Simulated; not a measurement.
hypothetical PbS (space group P6_3/mmc)

```
PbS
1.0
    5.00079     0.00000     0.00000
   -2.50040     4.33081     0.00000
    0.00000     0.00000     5.98227
Pb S
2 2
Direct
  0.66667   0.33333   0.25000
  0.33333   0.66667   0.75000
  0.66667   0.33333   0.75000
  0.33333   0.66667   0.25000
```

This relaxed cell (volume V₀) is scaled evenly in all directions, its shape held. Symmetry pins the atoms to their sites.

Level of theory: r2SCAN (plane waves to 500 eV, PAW, scalar-relativistic). k mesh 8×8×6 (Γ-centred), Fermi-Dirac smearing 0.05 eV. Energies are smeared free energies. Compression counts positive. PbS was placed on the wurtzite prototype; in this space group it isn't among the measured cells at hand, so it is a hypothetical phase, unless it forms under other conditions; the measured ambient cells at hand have space group No. 225. PbS was relaxed with its symmetry unable to fall. Spin-orbit coupling is left out, though Pb is heavy. The relaxation of PbS began in P6_3mc and ended in this group. ΔE is measured from the relaxed starting cell.

**Question.** Estimate the ΔE (meV/atom) and P (GPa) for V/V₀ = 0.840, 0.880, 0.920, 1.040, 1.080, 1.160.

**Answer.** 
```
V/V₀   ΔE (meV/atom)  P (GPa)
-----  -------------  -------
0.840          156.5     11.2
0.880           81.4      7.5
0.920           33.5      4.5
1.040            6.8     -1.6
1.080           25.3     -2.9
1.160           89.4     -4.9
```

(Under strain, the slope of the energy per volume gives the stress and its curvature an elastic modulus.)
